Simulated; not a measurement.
Si3N4 (Fd-3m), relaxed with PBEsol (plane waves, PAW): a = b = c = 7.7438 Å, α = β = γ = 90.00°.

```
Item                                  Result
------------------------------------  ------
gap (eV)                                3.29
ΔH_f (eV/atom)                         -1.14
B₀ by P(V) fit (GPa)                     307
K_Hill (GPa)                             308
G_Hill (GPa)                             254
ε∞                                      5.31
ε0                                      12.6
highest Γ mode, no LO–TO term (cm⁻¹)     954
Θ_D (K)                                 1290
```

Q: The same phase is relaxed and computed with LDA in the same code. What are the cell and these values now?

A: a = 7.691 Å, b = 7.691 Å, c = 7.691 Å, α = 90.00°, β = 90.00°, γ = 90.00°.

- gap (eV) = 3.36
- ΔH_f (eV/atom) = -1.34
- B₀ by P(V) fit (GPa) = 321
- K_Hill (GPa) = 322
- G_Hill (GPa) = 265
- ε∞ = 5.21
- ε0 = 12.3
- highest Γ mode, no LO–TO term (cm⁻¹) = 972
- Θ_D (K) = 1310

All cells were relaxed under the symmetry of their starts (and spin orders); stability against distortions was not tested throughout.

Potentials: the later of the program's two PAW sets.

The program is a plane-wave DFT code.

Formation energies count from the lowest solids of the elements computed at the same level, not from gases.
